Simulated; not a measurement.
**GaN with Sn replacing Ga — Sn-119 Mössbauer parameters**

Cell: a supercell of GaN (wurtzite type, P6_3mc) built from a COD entry, with the ions relaxed around the defect (PBE).

Space group P3m1 (No. 156); a = 6.3600, c = 10.3320 Å, γ = 120.00°.

```csv
site,Wyckoff,site symmetry,x,y,z
Sn,1a,3m.,0.0000,0.0000,0.0145
Ga2,1a,3m.,0.0000,0.0000,0.4765
Ga3,3d,.m.,0.0041,0.5021,0.9948
Ga4,3d,.m.,0.9971,0.4985,0.5011
Ga9,3d,.m.,0.1703,0.8297,0.2561
Ga10,3d,.m.,0.1657,0.8343,0.7389
Ga15,1c,3m.,0.6667,0.3333,0.2447
Ga16,1c,3m.,0.6667,0.3333,0.7511
N17,1a,3m.,0.0000,0.0000,0.2696
N18,1a,3m.,0.0000,0.0000,0.6770
N19,3d,.m.,0.0027,0.5013,0.1847
N20,3d,.m.,0.9939,0.4969,0.6867
N25,3d,.m.,0.1750,0.8250,0.4452
N26,3d,.m.,0.1743,0.8257,0.9240
N31,1c,3m.,0.6667,0.3333,0.4330
N32,1c,3m.,0.6667,0.3333,0.9391
```

One atom of each set is listed.

All values are calculated (DFT, PBE, plane waves and PAW, scalar-relativistic, 420 eV cutoff, Γ-centred 4×4×2 k-points, Fermi–Dirac smearing 0.01 eV, cell charge -1), not measured.

Isomer shifts (against SnO₂) follow from the electron density at the nucleus, δ = α(ρ − ρ₀), with α = 0.099 mm s⁻¹ a₀³ and ρ₀ = 183191.44 a₀⁻³ from a line fitted to 8 measured compounds at this level of theory (rms miss 0.12 mm/s). ΔE_Q = ½eQV_zz(1 + η²/3)^½ with Q = -0.132 b for the 23.9 keV state.

Task: What would the Sn-119 spectrum's parameters be?

Result: 

```
site  atoms                        first shell  ρ − ρ₀ (a₀⁻³)  δ (mm/s)  ΔE_Q (mm/s)     η
  Sn      1  3 N at 2.14 Å; also 1 N at 2.64 Å           27.0      2.66         1.07  0.00
```

The shift of Sn is typical of Sn(II), and the large splitting points to a stereochemically active lone pair.

The defect repeats with the cell of 32 atoms, so it feels its images: sites between two images don't show the values beside a lone defect, and zeros or small values of η there can come from the images' arrangement. The relaxation keeps the site symmetry 3m of the start, so the impurity can move only along its axis; a start off the site could end lower. A uniform background compensates the cell's charge. Without spin–orbit coupling (the program notes it for Sn) the gradients can shift by some per cent, and by up to a factor of two, as the program warns. The cell keeps the host's lattice, where the PBE pressure is 12 GPa (in a charged cell this depends on the convention for the mean potential).

The relaxation (11 steps) took 8.3 min of wall time (8.3 min of CPU time) and 1.1 GiB at its peak, on 1 thread of Arm Neoverse V2 (aarch64; 8 cores open to the job, memory cap 3.0 GiB, no GPU), a shared host with a load of 0.3 a core.
